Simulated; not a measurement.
Starting cell, hypothetical Al2O3 (space group Cc):

```
Al2O3
1.0
    4.91118    -2.76511     0.00000
    4.91118     2.76511     0.00000
   -3.09151     0.00000     4.78713
Al O
4 6
Direct
  0.00563   0.15884   0.51726
  0.15884   0.00563   0.01726
  0.68815   0.79965   0.49222
  0.79965   0.68815   0.99222
  0.01933   0.30516   0.88469
  0.30516   0.01933   0.38469
  0.86900   0.87640   0.86353
  0.87640   0.86900   0.36353
  0.43425   0.76056   0.86734
  0.76056   0.43425   0.36734
```

The atoms are displaced by Q × the pattern below (from a DFPT mode at Γ, largest move 1; Q in Å), at fixed cell.

| atom | x | y | z |
|---|---|---|---|
| Al1 | -0.316 | 0.063 | 0.031 |
| Al2 | -0.316 | -0.063 | 0.031 |
| Al3 | -0.239 | 0.339 | -0.165 |
| Al4 | -0.239 | -0.339 | -0.165 |
| O5 | 0.448 | 0.892 | -0.053 |
| O6 | 0.448 | -0.892 | -0.053 |
| O7 | 0.634 | -0.124 | 0.317 |
| O8 | 0.634 | 0.124 | 0.317 |
| O9 | -0.145 | -0.030 | -0.038 |
| O10 | -0.145 | 0.030 | -0.038 |

Level of theory: PBE (plane waves to 420 eV, PAW, scalar-relativistic). k mesh 7×7×7 (Γ-centred), Fermi-Dirac smearing 0.05 eV. E stands for the smeared free energy. Al2O3 was placed on the given prototype; in this space group it isn't among the measured cells at hand, so it is a hypothetical phase, unless it forms under other conditions; the measured ambient cells at hand have space group No. 167. Al2O3 was relaxed with its symmetry unable to fall. ΔE is measured from the undisplaced structure.

```
Q (Å)   ΔE (meV/cell)
------  -------------
-0.180           2014
-0.150           1386
-0.120            883
-0.090            497
-0.060       withheld
-0.030             56
0.000               0
0.030              58
0.060             237
0.090             549
0.120            1008
0.150            1635
0.180            2455
```

Fit a polynomial form (powers 2, 3, 4) to the given rows and predict ΔE at Q = -0.060.

Least squares on the 12 given rows: ΔE = (63020)·Q² + (37470)·Q³ + (183300)·Q⁴, in meV/cell with Q in Å; root-mean-square residual 1.6 meV/cell. At -0.060 the fit gives 221 meV/cell; the calculation gives 222 meV/cell, so the interpolation is off by -1 (-0.5 %). The quadratic term alone would give 227 meV/cell.

(For displaced atoms, the force is minus the slope of the energy, and its curvature is a force constant, which sets phonon frequencies.)
